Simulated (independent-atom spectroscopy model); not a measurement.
Simulated microprobe data: single-scattering Monte Carlo (8000 tracks, Dirac elastic cross sections, Joy-Luo stopping), k-ratios against notional pure-element standards, absorption on the way out, no fluorescence or Coster-Kronig feeding. H to Be give no line.

Problem. At 15 keV and take-off angle 40° a compound of density 5.511 g/cm³ gives the k-ratios Ti Kα 0.105, Cr Kα 0.230, Se Lα 0.562. It holds only these elements. What is its simplest formula?

Solution. The composition follows by iterating the matrix correction: TiCr₂Se₄, with mass fractions Ti 10.2 %, Cr 22.2 %, Se 67.5 %. The matrix corrections, mass fraction over k-ratio, are Ti 0.98, Cr 0.97, Se 1.20; the escaping fractions of the generated X-rays are Ti 0.93, Cr 0.95, Se 0.64.

Run: 0.55 s of CPU time on 1 thread of Intel(R) Xeon(R) Processor @ 2.60GHz (shared host), peak memory 0.87 GiB. The time includes the standards where they had not yet been cached.
